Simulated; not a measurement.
GaCuBr4:
Space group P-42c (No. 112); a = 5.4640 Å, b = 5.4640 Å, c = 10.4875 Å, α = 90.00°, β = 90.00°, γ = 90.00°

```
atom  site  symmetry       x       y       z
----  ----  --------  ------  ------  ------
Ga      2d      222.  0.0000  0.5000  0.2500
Cu      2e      -4..  0.0000  0.0000  0.0000
Br      8n         1  0.2566  0.2588  0.1233
```

This is the LDA-relaxed structure.

All from plane-wave PAW LDA, unless another level is named. Estimate the electronic dielectric constant ε∞ (DFPT).

4.45 (xx = yy), 4.89 (zz).

Next, the Born charges (a third of the trace)?

Ga +2.59, Cu +0.90, Br -0.87 e.

The workflow started from a Materials Project entry (that database holds measured and hypothetical structures alike); the Crystallography Open Database copy checked does not list it. Its standing as an ambient phase is unchecked. Symmetry was held in the LDA relaxation; phonons on a q-mesh show no instability. No spin polarisation was allowed. Spin–orbit coupling is left out wherever it is not named.

Potentials: the later of the program's two PAW sets.
